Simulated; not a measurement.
Input file for the program:

Input:
```yaml
crystal:
  lattice:
    - [0.0, 3.235, 3.235]
    - [3.235, 0.0, 3.235]
    - [3.235, 3.235, 0.0]
  atoms:
    - { symbol: Sr, position: [0.0, 0.0, 0.0] }
    - { symbol: Te, position: [0.5, 0.5, 0.5] }
kpoints:
  mp_grid: { grid: [7, 7, 7] }
hamiltonian:
  xc: r2scan
  pseudopotentials: { kind: paw }
scf:
  occupations: { method: gaussian, width: 0.05 }
relax:
  f_tol: 0.02
  max_steps: 150
  cell: {}
output: { eigenvalues: true }
```

Output (shortened):

```
Pseudopotential: Sr, paw, valence charge 10
Pseudopotential: Te, paw, valence charge 16
Functional definition: r2SCAN
Crystal: 2 atoms, lattice volume = 67.710 Å³
Basis set: ecut = 500 eV, 1759 PW (Γ), exchange–correlation on 144×144×144 points (64 copies of the dense FFT grid, shifted against one another)
Bands: 17, of which v1, the nominal top of the filled ones, is band 13 counted from 1 (12 counted from 0)
Symmetry: 48 space group operations
Space group: Fm-3m (ITA 225), of the structure as read, at distance tolerance 4.1e-5 Å
k-points: 20 of 343
SCF iter   1: F=—  HF=-10553.873569 eV  |F-HF|=—  |Δ(HF+E_count)|=         —  Δρ=2.77e-3  dr2=7.16e-3  dr2_τ=7.00e-3  ethr=1.77e-3  ⟨swp⟩=9.1  Hψ=2266  notcnv=0
preconditioner: auto → none
SCF iter   2: F=—  HF=-10553.922663 eV  |F-HF|=—  |Δ(HF+E_count)|=   4.91e-2  Δρ=1.61e-3  dr2=8.73e-4  dr2_τ=2.28e-4  ethr=2.76e-5  ⟨swp⟩=2.8  Hψ=763  notcnv=0
SCF iter   3: F=—  HF=-10553.923267 eV  |F-HF|=—  |Δ(HF+E_count)|=   6.04e-4  Δρ=5.86e-4  dr2=1.06e-4  dr2_τ=1.10e-5  ethr=3.36e-6  ⟨swp⟩=2.7  Hψ=552  notcnv=0
SCF iter   4: F=—  HF=-10553.923362 eV  |F-HF|=—  |Δ(HF+E_count)|=   9.49e-5  Δρ=9.02e-5  dr2=5.69e-6  dr2_τ=1.33e-7  ethr=4.09e-7  ⟨swp⟩=2.0  Hψ=434  notcnv=0
SCF iter   5: F=—  HF=-10553.923359 eV  |F-HF|=—  |Δ(HF+E_count)|=   3.12e-6  Δρ=1.91e-5  dr2=9.73e-8  dr2_τ=1.78e-8  ethr=2.19e-8  ⟨swp⟩=3.0  Hψ=594  notcnv=0
SCF iter   6: F=-10553.923359 eV  HF=-10553.923359 eV  |F-HF|=2.93e-10  |Δ(HF+E_count)|=   1.40e-7  Δρ=1.91e-6  dr2=1.18e-9  dr2_τ=4.09e-10  ethr=3.74e-10  ⟨swp⟩=5.7  Hψ=1909  notcnv=0
SCF 1 converged in 6 iterations: F = -10553.923359 eV  dr2 = 1.18e-9
relax step   1: F+E_penalty+E_count = -10553.92335869 eV  Δ(F+E_penalty+E_count) = +0.000e0 eV  max|allowed force component| = 0.0 eV/Å  Δτ_max = 0.0000 Å  P = +4.711 GPa  Ω = 67.710 Å³  (6 SCF iters, dr2 threshold 1.00e-7 eV, accepted)
Crystal: 2 atoms, lattice volume = 77.712 Å³
Basis set: ecut = 500 eV, 1989 PW (Γ), exchange–correlation on 144×144×144 points (64 copies of the dense FFT grid, shifted against one another)
iter 1 solved again at ethr=1.15e-4 eV; its pass at ethr=3.10e-3 eV (dr2=3.00e-2 eV) is discarded
SCF iter   1: F=—  HF=-10553.753663 eV  |F-HF|=—  |Δ(HF+E_count)|=         —  Δρ=4.09e-3  dr2=3.06e-2  dr2_τ=1.21e-1  ethr=1.15e-4  ⟨swp⟩=1.5  Hψ=2574  notcnv=0
preconditioner: auto → none
SCF iter   2: F=—  HF=-10554.017501 eV  |F-HF|=—  |Δ(HF+E_count)|=   2.64e-1  Δρ=1.47e-3  dr2=2.76e-3  dr2_τ=7.10e-5  ethr=1.15e-4  ⟨swp⟩=3.1  Hψ=758  notcnv=0
SCF iter   3: F=—  HF=-10554.017527 eV  |F-HF|=—  |Δ(HF+E_count)|=   2.66e-5  Δρ=6.57e-4  dr2=3.32e-4  dr2_τ=2.79e-5  ethr=1.06e-5  ⟨swp⟩=2.0  Hψ=526  notcnv=0
SCF iter   4: F=—  HF=-10554.017692 eV  |F-HF|=—  |Δ(HF+E_count)|=   1.65e-4  Δρ=1.05e-4  dr2=9.26e-6  dr2_τ=3.21e-6  ethr=1.28e-6  ⟨swp⟩=2.0  Hψ=415  notcnv=0
SCF iter   5: F=—  HF=-10554.017703 eV  |F-HF|=—  |Δ(HF+E_count)|=   1.06e-5  Δρ=2.14e-5  dr2=1.80e-7  dr2_τ=1.33e-8  ethr=7.69e-10  ⟨swp⟩=6.7  Hψ=2134  notcnv=0
SCF iter   6: F=-10554.017703 eV  HF=-10554.017703 eV  |F-HF|=2.65e-9  |Δ(HF+E_count)|=   1.97e-7  Δρ=2.93e-6  dr2=8.26e-9  dr2_τ=6.65e-10  ethr=6.91e-10  ⟨swp⟩=3.5  Hψ=1388  notcnv=0
SCF 2 converged in 6 iterations: F = -10554.017703 eV  dr2 = 8.26e-9
relax step   2: F+E_penalty+E_count = -10554.01770319 eV  Δ(F+E_penalty+E_count) = -9.434e-2 eV  max|allowed force component| = 0.0 eV/Å  Δτ_max = 0.0000 Å  P = -1.001 GPa  Ω = 77.712 Å³  energy of the carried Pulay correction = -9.126e-4 eV  (6 SCF iters, …
Crystal: 2 atoms, lattice volume = 75.752 Å³
Basis set: ecut = 500 eV, 1917 PW (Γ), exchange–correlation on 144×144×144 points (64 copies of the dense FFT grid, shifted against one another)
iter 1 solved again at ethr=3.50e-6 eV; its pass at ethr=3.10e-3 eV (dr2=9.11e-4 eV) is discarded
SCF iter   1: F=—  HF=-10554.017477 eV  |F-HF|=—  |Δ(HF+E_count)|=         —  Δρ=6.99e-4  dr2=9.55e-4  dr2_τ=3.87e-3  ethr=3.50e-6  ⟨swp⟩=2.0  Hψ=2513  notcnv=0
preconditioner: auto → none
SCF iter   2: F=—  HF=-10554.025142 eV  |F-HF|=—  |Δ(HF+E_count)|=   7.67e-3  Δρ=2.94e-4  dr2=8.37e-5  dr2_τ=7.60e-6  ethr=3.50e-6  ⟨swp⟩=2.1  Hψ=683  notcnv=0
SCF iter   3: F=—  HF=-10554.025149 eV  |F-HF|=—  |Δ(HF+E_count)|=   6.94e-6  Δρ=1.22e-4  dr2=1.08e-5  dr2_τ=3.85e-7  ethr=3.22e-7  ⟨swp⟩=2.0  Hψ=423  notcnv=0
SCF iter   4: F=-10554.025155 eV  HF=-10554.025155 eV  |F-HF|=1.33e-7  |Δ(HF+E_count)|=   5.92e-6  Δρ=1.43e-5  dr2=1.47e-7  dr2_τ=3.73e-8  ethr=7.69e-10  ⟨swp⟩=7.2  Hψ=1995  notcnv=0
SCF 3 converged in 4 iterations: F = -10554.025155 eV  dr2 = 1.47e-7
relax step   3: F+E_penalty+E_count = -10554.02515501 eV  Δ(F+E_penalty+E_count) = -7.452e-3 eV  max|allowed force component| = 0.0 eV/Å  Δτ_max = 0.0000 Å  P = -0.170 GPa  Ω = 75.752 Å³  energy of the carried Pulay correction = -7.437e-4 eV  (4 SCF iters, …
Crystal: 2 atoms, lattice volume = 75.408 Å³
iter 1 solved again at ethr=1.08e-7 eV; its pass at ethr=3.10e-3 eV (dr2=2.81e-5 eV) is discarded
SCF iter   1: F=—  HF=-10554.025117 eV  |F-HF|=—  |Δ(HF+E_count)|=         —  Δρ=1.31e-4  dr2=3.06e-5  dr2_τ=1.25e-4  ethr=1.08e-7  ⟨swp⟩=3.5  Hψ=2390  notcnv=0
preconditioner: auto → none
SCF iter   2: F=—  HF=-10554.025382 eV  |F-HF|=—  |Δ(HF+E_count)|=   2.65e-4  Δρ=5.73e-5  dr2=3.20e-6  dr2_τ=2.20e-7  ethr=1.08e-7  ⟨swp⟩=2.0  Hψ=602  notcnv=0
SCF iter   3: F=—  HF=-10554.025383 eV  |F-HF|=—  |Δ(HF+E_count)|=   6.15e-7  Δρ=2.30e-5  dr2=3.75e-7  dr2_τ=1.56e-8  ethr=1.23e-8  ⟨swp⟩=2.2  Hψ=448  notcnv=0
SCF iter   4: F=-10554.025383 eV  HF=-10554.025383 eV  |F-HF|=5.92e-9  |Δ(HF+E_count)|=   2.59e-7  Δρ=2.95e-6  dr2=5.88e-9  dr2_τ=2.13e-9  ethr=2.78e-10  ⟨swp⟩=7.2  Hψ=1778  notcnv=0
SCF 4 converged in 4 iterations: F = -10554.025383 eV  dr2 = 5.88e-9
relax step   4: F+E_penalty+E_count = -10554.02538277 eV  Δ(F+E_penalty+E_count) = -2.278e-4 eV  max|allowed force component| = 0.0 eV/Å  Δτ_max = 0.0000 Å  P = -0.013 GPa  Ω = 75.408 Å³  energy of the carried Pulay correction = -7.136e-4 eV  (4 SCF iters, …
Crystal: 2 atoms, lattice volume = 75.408 Å³
iter 1 solved again at ethr=6.20e-7 eV; its pass at ethr=3.10e-3 eV (dr2=1.61e-4 eV) is discarded
SCF iter   1: F=—  HF=-10554.026189 eV  |F-HF|=—  |Δ(HF+E_count)|=         —  Δρ=1.30e-4  dr2=1.05e-6  dr2_τ=6.93e-6  ethr=6.20e-7  ⟨swp⟩=4.1  Hψ=3344  notcnv=0
preconditioner: auto → none
SCF iter   2: F=—  HF=-10554.026256 eV  |F-HF|=—  |Δ(HF+E_count)|=   6.63e-5  Δρ=6.68e-5  dr2=2.74e-7  dr2_τ=7.91e-7  ethr=4.04e-9  ⟨swp⟩=2.2  Hψ=613  notcnv=0
SCF iter   3: F=—  HF=-10554.026271 eV  |F-HF|=—  |Δ(HF+E_count)|=   1.51e-5  Δρ=7.45e-6  dr2=7.66e-9  dr2_τ=1.37e-8  ethr=1.06e-9  ⟨swp⟩=2.0  Hψ=594  notcnv=0
SCF iter   4: F=—  HF=-10554.026271 eV  |F-HF|=—  |Δ(HF+E_count)|=   1.62e-7  Δρ=6.88e-7  dr2=2.98e-10  dr2_τ=2.05e-11  ethr=2.95e-11  ⟨swp⟩=2.0  Hψ=600  notcnv=0
SCF iter   5: F=—  HF=-10554.026271 eV  |F-HF|=—  |Δ(HF+E_count)|=  1.40e-10  Δρ=3.04e-7  dr2=3.06e-11  dr2_τ=1.02e-11  ethr=1.00e-12  ⟨swp⟩=9.5  Hψ=2153  notcnv=0
SCF iter   6: F=-10554.026271 eV  HF=-10554.026271 eV  |F-HF|=3.64e-12  |Δ(HF+E_count)|=  2.91e-11  Δρ=4.56e-8  dr2=1.36e-12  dr2_τ=8.93e-13  ethr=1.00e-12  ⟨swp⟩=7.0  Hψ=1654  notcnv=0
SCF 5 converged in 6 iterations: F = -10554.026271 eV  dr2 = 1.36e-12
relax step   5: F+E_penalty+E_count = -10554.02627106 eV  Δ(F+E_penalty+E_count) = -8.883e-4 eV  max|allowed force component| = 0.0 eV/Å  Δτ_max = 0.0000 Å  P = -0.006 GPa  Ω = 75.408 Å³  stress off target by 6.11e-3 GPa  SCF on the basis re-selected at this …
basis re-selected at this cell: Δ(F+E_penalty+E_count) = -8.883e-4 eV, ΔP = +0.007 GPa vs the last step
the relaxation is at rest under the 48 symmetry operations that the run kept from its start: a minimum is not shown …
SCF converged after 6 iterations
Free energy (F): -10554.026271 eV
Harris-Foulkes:  -10554.026271 eV  (|F-HF|=3.64e-12)
Internal energy: -10554.026271 eV  (E = F + TS)
E sigma→0 (E₀):  -10554.026271 eV
Fermi energy:    7.369347 eV
--- Per-component energies (eV) ---
  E_band       = -397.574083
  E_kinetic    = 425.947344
  E_local      = -2118.362337  (includes V_loc(G=0)·N_el)
  E_nonlocal   = -108.685627
  E_hartree    = 1055.953090
  E_xc         = -279.511402
  E_vxc        = -289.989657  (∫ρ·V_xc dr)
  E_paw        = -7402.848912  (= ΣΔE_a)
  E_vpaw       = -434.478229  (= ΣTr[D̂ρ^β])
  E_aug_tail   = -0.000038  (compensation charges beyond the density's cutoff)
  E_vtau       = 16.088245  (kinetic-family band-sum trace: ∫τ·v_τ [+ j·A + Jᵃ·Aᵃ] dr)
  E_ewald      = -2126.657208
  E_core_change = 0.138819  (= ΣΔE_core)
  E_smearing   =  0.000000  (= −TS)
  E_closure    = 0.000000  (closes the sum)
  Σ components = -10554.026271   (vs F -10554.026271, Δ=0.00e0)
  [band-id]    e_kinetic+e_local+e_nonlocal+2·e_hartree+e_vxc+e_vpaw+e_augmentation_tail+e_vtau = -397.574119   (vs E_band -397.574083, Δ=-3.61e-5)
--- Forces (eV/Å), atoms counted from 1 ---
  atom   1  Sr     0.00000000     0.00000000     0.00000000
  atom   2  Te     0.00000000     0.00000000     0.00000000
  max |Σ_I F_I| component: 0.0 eV/Å
--- Stress (GPa, compression-positive) ---
       -0.006111       0.000000       0.000000
        0.000000      -0.006111       0.000000
        0.000000       0.000000      -0.006111
  P = ⅓ Tr σ = -0.0061 GPa (-0.061 kbar)
--- Band table (eV; the first three rows and the last of 20) ---
  k-point 0: bands = ["-29.5735", "-29.5329", "-29.5329", "-29.5199", "-29.5199", "-29.5199", "-10.9378", "-10.9378", "-10.9378", "-3.9446", "6.2569", "6.2569", "6.2569", "9.7779", "10.0305", "10.0305", "10.0305"]
  k-point 1: bands = ["-29.5727", "-29.5329", "-29.5329", "-29.5198", "-29.5198", "-29.5198", "-10.9608", "-10.9385", "-10.9385", "-3.8358", "5.4973", "5.9973", "5.9973", "9.9435", "10.3021", "10.3021", "10.7915"]
  k-point 2: bands = ["-29.5710", "-29.5329", "-29.5329", "-29.5198", "-29.5197", "-29.5197", "-11.0114", "-10.9400", "-10.9400", "-3.5764", "4.3364", "5.5394", "5.5394", "10.0720", "10.9885", "10.9885", "12.2977"]
  k-point 19: bands = ["-29.6029", "-29.5328", "-29.5197", "-29.5196", "-29.5193", "-29.4979", "-10.9994", "-10.9959", "-10.9653", "-3.3873", "4.5006", "4.6337", "5.0894", "10.2175", "11.2034", "11.5672", "12.6204"]
--- Relaxed structure (4 steps of the walk, 4 accepted, 1 SCFs on fresh bases) ---
  F+E_penalty+E_count = -10554.02627106 eV   max|allowed force component| = 0.0 eV/Å   (the final SCF, on the basis selected at the relaxed cell)
  cell:  # Å, volume = 75.4080 Å³
    - [0.0, 3.353223039400633, 3.353223039400633]
    - [3.353223039400633, 0.0, 3.353223039400633]
    - [3.353223039400633, 3.353223039400633, 0.0]
  atoms:
    - { symbol: Sr, position: [0.0, 0.0, 0.0] }
    - { symbol: Te, position: [0.5, 0.5, 0.5] }
```

Cost: very roughly 15 core-seconds on shared cores.

The cell was relaxed with r²SCAN under the symmetry of its start. Scalar-relativistic: spin–orbit coupling is off unless named, which matters more the heavier the elements.

Potentials: the later of the program's two PAW sets.

The program is a plane-wave DFT code.
